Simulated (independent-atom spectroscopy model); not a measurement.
K₂CuBiCl₆: ion backscattering

Material: K₂CuBiCl₆, density 3.265 g/cm³ (from a DFT-relaxed cell). Calculated for a thin film: kinematic factor at the mean atomic weight, Rutherford cross section in the laboratory frame with L'Ecuyer screening, area = atoms × cross section. Energy loss, isotope splitting and nuclear resonances are left out, resolution is ideal, and atoms about as light as the ion give no peak.

Input settings:

```yaml
task: "rbs"
elements: ["K", "Cu", "Bi", "Cl"]
counts: [2, 1, 1, 6]
density: 3.265   # g/cm^3
ion: "He"
ion_energy: 2.0   # MeV
scattering_angle: 170   # deg
```

Conditions: 2 MeV ⁴He ions, scattering angle 170°.

```tsv
energy (keV)	assignment	relative intensity	kinematic factor	cross section (b/sr)
1275	Cl	25.0	0.6375	0.370
1330	K	10.4	0.6651	0.464
1557	Cu	12.3	0.7785	1.09
1854	Bi	100.0	0.9268	8.89
```

Q: How do the shares of the listed intensity compare with the atomic fractions?

A: Bi: 67.7 % of the intensity, 10.0 % of the atoms; Cl: 16.9 % of the intensity, 60.0 % of the atoms; Cu: 8.3 % of the intensity, 10.0 % of the atoms; K: 7.1 % of the intensity, 20.0 % of the atoms. The Rutherford cross section grows roughly as Z².
